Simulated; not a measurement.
A generated cell, not matched to a known phase here, of Be3Se2S: P3m1 (No. 156), hP6; a = 3.560 Å, b = 3.560 Å, c = 8.717 Å, α = 90.00°, β = 90.00°, γ = 120.00°; S 1a (0.000, 0.000, 0.750); Se 1b (0.333, 0.667, 0.421); Se 1c (0.667, 0.333, 0.079); Be 1a (0.000, 0.000, 0.990); Be 1b (0.333, 0.667, 0.677); Be 1c (0.667, 0.333, 0.333). Computed with PBEsol (plane waves to 420 eV, PAW, scalar-relativistic). Element references, the lowest calculated here: Se (P3₁21), Be (P6₃/mmc), S (Fddd).

Total energies (eV/atom, σ → 0; comparable only within this code, potentials and settings):

```json
[
 {"phase": "Be3Se2S (P3m1)", "E (eV/atom)": "-2001.613"},
 {"phase": "Se (P3₁21)", "E (eV/atom)": "-5424.207"},
 {"phase": "Be (P6₃/mmc)", "E (eV/atom)": "-90.351"},
 {"phase": "S (Fddd)", "E (eV/atom)": "-884.892"},
 {"phase": "BeSe (F-43m)", "E (eV/atom)": "-2758.081"}
]
```

### Question
What is the formation energy of this P3m1 form of Be3Se2S from the elements?

### Answer
E_f = -2001.613 − [3 × (-90.351) + 2 × (-5424.207) + 1 × (-884.892)] / 6 = -0.89 eV/atom (-5.3 eV per formula unit).

A lower structure of this composition may exist.

Static energies, no anion corrections, no zero-point energy. Values are rounded to 0.01 eV/atom. Not shown to be the ambient phase of their composition (a lower form may be missing, and a cell relaxed within its start's symmetry can be a saddle point): Be3Se2S (P3m1). The compounds carry no spin polarisation.
